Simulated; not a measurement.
KMgH3 (cubic perovskite), relaxed and computed with several functionals (plane waves, PAW).

```json
[
 {"functional": "LDA", "a (Å)": "3.913", "gap (eV)": "2.34", "B₀ by P(V) fit (GPa)": "40.6"},
 {"functional": "HSE06", "a (Å)": "[?]", "gap (eV)": "[?]", "B₀ by P(V) fit (GPa)": "[?]"},
 {"functional": "r²SCAN", "a (Å)": "3.992", "gap (eV)": "3.20", "B₀ by P(V) fit (GPa)": "37.5"}
]
```

Q: Complete the blanks.

A: 
- HSE06, a (Å): 4.000
- HSE06, gap (eV): 3.54
- HSE06, B₀ by P(V) fit (GPa): 36.8

Standing as an ambient phase not checked: KMgH3, cubic perovskite. All cells were relaxed under the symmetry of their starts (and spin orders); stability against distortions was not tested throughout.

Potentials: the later of the program's two PAW sets.

The program is a plane-wave DFT code.
